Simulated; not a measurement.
Values for one crystal, relaxed and computed with an electronic-structure code at the PBE level (PAW); other levels are named.

| Property | Value |
|---|---|
| Volume per atom | 17.53 Å³ |
| Band gap | 3.33 eV (indirect) |
| Gap with spin–orbit coupling | 3.31 eV |
| Electron effective mass with spin–orbit coupling | 0.41, 0.41, 1.2 mₑ (principal values) |
| Conduction-band minimum | at X (3 equivalent valleys) |
| Hole effective mass, band 2 of 3 at the edge | 4.2 along [100], 0.99 along [110], 1.3 along [111] (mₑ) |
| Hole effective mass, band 1 of 3 at the edge | 4.2 along [100], 4.2 along [110], 1.3 along [111] (mₑ) |

Question: Which of these materials gives this?
A. YN, rock salt
B. NiO, nearly rock salt
C. HfO2, P4_2/nmc (Hf on 2a, O on 4d)
D. SrO, rock salt

Answer: D, SrO, rock salt

Space group Fm-3m (rock salt). The PBE relaxation kept the symmetry of its start. Spin–orbit coupling is left out wherever it is not named.

Potentials: the earlier of the program's two PAW sets.
